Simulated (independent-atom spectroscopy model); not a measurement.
**Angle-resolved photoemission from 1.1 nm Ta on InP**

Simulated: angle-resolved photoelectron peak ratio of a uniform film on a substrate, with effective attenuation lengths from TPP-2M inelastic mean free paths (nominal band gaps) corrected for elastic scattering by the single-scattering albedo, Dirac-Hartree-Slater cross sections, magic-angle geometry in the dipole approximation. Angles are from the surface normal. Film Ta (16.23 g/cm³) on InP (4.81 g/cm³), photon energy 1486.7 eV, peaks Ta 4d5/2 (film) and In 3d5/2 (substrate).

Attenuation lengths: 1.50 nm for the film peak in the film, 1.29 nm for the substrate peak in the film and 1.98 nm in the substrate.

The ratio is R = R∞·[1 − exp(−d/(L_f cos θ))]/exp(−d/(L_s cos θ)), with L_f and L_s the first two lengths and R∞ = 1.449 the ratio of the bulk signals, which holds the third.

| emission angle (°) | film/substrate ratio |
| --- | --- |
| 0 | 1.77 |
| 10 | 1.81 |
| 20 | 1.95 |
| 30 | 2.22 |
| 40 | 2.72 |
| 45 | 3.13 |
| 50 | 3.72 |
| 55 | 4.64 |
